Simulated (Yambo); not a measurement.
Yambo run on K2Te (anti-fluorite, space group Fm-3m, No. 225). The wavefunctions are norm-conserving PBE (stringent potentials; Quantum ESPRESSO, 107 Ry, without SOC) ones on a 2×2×2 mesh (21 occupied bands); a = 5.720 Å, b = 5.720 Å, c = 5.720 Å, α = 60.00°, β = 60.00°, γ = 60.00°.

Yambo input:

```
rim_cut
gw0
dyson
el_el_corr
HF_and_locXC
ppa
em1d
RandQpts= 1000000
RandGvec= 1 Ry
EXXRLvcs= 106.6 Ry
VXCRLvcs= 426.4 Ry
Chimod= "HARTREE"
% BndsRnXp
 5 | 196 |
%
NGsBlkXp= 12 Ry
% LongDrXp
 1.0 | 1.0 | 1.0 |
%
PPAPntXp= 27.2114 eV
% GbndRnge
 1 | 196 |
%
GTermKind= "BG"
DysSolver= "n"
ExtendOut
% QPkrange
 1 | 1 | 21 | 22 |
 2 | 2 | 21 | 21 |
%
```

k points by index: 1 = Γ, 2 = L.

Table of the .qp output:

```
#    K-point    Band    Eo [eV]    E [eV]    E-Eo [eV]    Vxc [eV]    Vnlxc [eV]    Sc|Eo [eV]    Sc|E [eV]    dSc/dw|Eo [eV]    Re(Z)    Im(Z)
#
    1    21    -0.063560    -1.322644    -1.259085    -11.21559    -13.76934    0.989840    1.294665    -6.587204    0.805101    -0.001647
    1    22    2.262443    2.432610    0.170167    -6.362087    -3.113281    -3.046020    -3.078639    -5.211492    0.839262    -0.001471
    2    21    0.000000    -1.257194    -1.257194    -11.40084    -13.97377    1.010646    1.315738    -6.602896    0.804727    -0.001640
```
(The two width columns are left out.) Convergence of these settings isn't established.

Geometry relaxed with PBEsol.
